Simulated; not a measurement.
# A decomposition energy, worked out: GaAs4

Method: DFT PBE, scalar-relativistic, plane waves, PAW. Settings: cutoff 420 eV, Γ-centred meshes spaced at most about 0.3 Å⁻¹, and about 0.25 Å⁻¹ or finer for metals (2π included), Gaussian smearing. No spin polarisation.

The zero of energy is the elements' standard structures at the same level; no fitted shifts are applied.

All energies are static (0 K, no zero-point motion). In GaAs4 Im-3m an odd number of electrons in the primitive cell allows no gap without spin; a larger cell or a magnetic state could open one. The reference form of As is held partly by dispersion forces, which this level lacks.

A trial structure of GaAs4 (reached from: NiHg4 type (Im-3m); relaxed: space group Im-3m (No. 229), a = 6.065 Å) has a formation energy of 0.400 eV/atom. At its composition the lowest mixture among the elements and 2 reference phases computed alike (others may be missing) consists of these:

```csv
phase,source,ΔE_f (eV/atom)
As (solid),element,-0.001
GaAs (F-43m),COD,-0.352
```

The lowest database cell of As (-0.001) lies slightly below the reference, hence the non-zero entry.

Question: Write the balanced decomposition and find its energy per atom, per formula unit and per mole of formula units.

Answer: Balancing Ga and As gives GaAs4 → 3 As + GaAs. The left side holds 5 atoms, and the products take 3/5 (As) and 2/5 (GaAs) of them. The mixture therefore lies at 3/5 × (-0.001) + 2/5 × (-0.352) = -0.141 eV/atom. The reaction energy is -0.141 − (0.400) = -0.541 eV/atom. Times 5 atoms that is -2.705 eV per GaAs4, and times 96.485 it is -261 kJ per mole of GaAs4. Decomposition is downhill, so the trial structure is unstable against this mixture.
